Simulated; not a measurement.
Crystals of one structure type (NiAs type) and one family of elements, relaxed and computed with r²SCAN in a plane-wave PAW code.

```
crystal  V (Å³/atom)  B₀ by P(V) fit (GPa)
-------  -----------  --------------------
GaAs           19.11                     ?
InP            21.07                  82.0
GaSb           23.82                  59.5
InSb           28.50                  52.8
```

Task: Fit a straight line to ln B₀ against ln V and predict the withheld value.

Result: Least squares on the 3 shown rows: ln B₀ = -1.40 × ln V + (8.618), with a scatter of 7 %. For GaAs this gives 88.9. The run itself gave 78.8, below the line. GaAs lies outside the fitted range of volumes, and a line through three points is too uncertain there to tell whether it departs from the trend.

Typed or built starts, not in the databases checked: GaAs, NiAs type; InP, NiAs type; GaSb, NiAs type; InSb, NiAs type. Not the usual ambient phase: GaAs, NiAs type; InP, NiAs type; GaSb, NiAs type; InSb, NiAs type. All cells were relaxed under the symmetry of their starts (and spin orders); stability against distortions was not tested throughout. Spin–orbit coupling is left out wherever it is not named.

Potentials: the later of the program's two PAW sets.
